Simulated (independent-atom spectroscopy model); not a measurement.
Model calculation of the specular X-ray reflectivity by Parratt recursion with Névot-Croce roughness and Henke factors; no beam divergence or background; θ is the grazing angle of incidence, not 2θ. Photon energy 8047.8 eV (λ = 1.5406 Å).

Question: A film of Ir lies on SiC (density 3.21 g/cm³, roughness 0.73 nm). What thickness, density and surface roughness give this curve?

(θ (°), log₁₀ R): (0.070, -0.01), (0.090, -0.01), (0.110, -0.02), (0.130, -0.02), (0.150, -0.02), (0.170, -0.03), (0.190, -0.03), (0.210, -0.03), (0.230, -0.04), (0.250, -0.04), (0.270, -0.05), (0.290, -0.05), (0.310, -0.06), (0.330, -0.06), (0.350, -0.07), (0.370, -0.07), (0.390, -0.08), (0.410, -0.09), (0.430, -0.10), (0.450, -0.11), (0.470, -0.12), (0.490, -0.14), (0.510, -0.16), (0.530, -0.19), (0.550, -0.24), (0.570, -0.33), (0.590, -0.48), (0.610, -0.65), (0.630, -0.81), (0.650, -0.96), (0.670, -1.06), (0.690, -1.24), (0.710, -1.26), (0.730, -1.40), (0.750, -1.57), (0.770, -1.51), (0.790, -1.66), (0.810, -1.87), (0.830, -1.76), (0.850, -1.83), (0.870, -2.14), (0.890, -2.07), (0.910, -1.98), (0.930, -2.22), (0.950, -2.48), (0.970, -2.24), (0.990, -2.24), (1.010, -2.59), (1.030, -2.72), (1.050, -2.44), (1.070, -2.50), (1.090, -2.91), (1.110, -2.97), (1.130, -2.66), (1.150, -2.73), (1.170, -3.19), (1.190, -3.25), (1.210, -2.90), (1.230, -2.94), (1.250, -3.39)

Answer: The curve was made with thickness 47.3 nm, density 21.27 g/cm³ and roughness 0.81 nm. In a fit the fringe spacing fixes the thickness, the fringe contrast, and the critical angle where the film's is the higher one, the density, and the decay at high angle the roughness. Three successive clear minima on this grid, from 1.03° to 1.19°, give λ/(2Δsin θ) ≈ 55 nm without a refraction correction.
